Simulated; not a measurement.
SnSe (Cmcm), relaxed with PBE (plane waves, PAW): a = 3.971 Å, b = 11.823 Å, c = 6.151 Å, α = β = γ = 90.00°.

- gap (eV): 0.82
- ΔH_f (eV/atom): -0.37

**Question.** The same phase is relaxed and computed with LDA in the same code. What are the cell and these values now?

**Answer.** a = 3.8674 Å, b = 10.6454 Å, c = 5.9464 Å, α = 90.00°, β = 90.00°, γ = 90.00°.

* **gap (eV)**: none
* **ΔH_f (eV/atom)**: -0.28

Not the usual ambient phase: SnSe, Cmcm (Sn on 4c, Se on 4c). Weakly bound layers, chains or molecules computed without a dispersion correction, so cells and soft constants are ill determined: SnSe, Cmcm (Sn on 4c, Se on 4c) with PBE; SnSe, Cmcm (Sn on 4c, Se on 4c) with LDA. All cells were relaxed under the symmetry of their starts (and spin orders); stability against distortions was not tested throughout. Scalar-relativistic: spin–orbit coupling is off unless named, which matters more the heavier the elements.

Potentials: the later of the program's two PAW sets.

The program is a plane-wave DFT code.

Formation energies count from the lowest solids of the elements computed at the same level, not from gases.
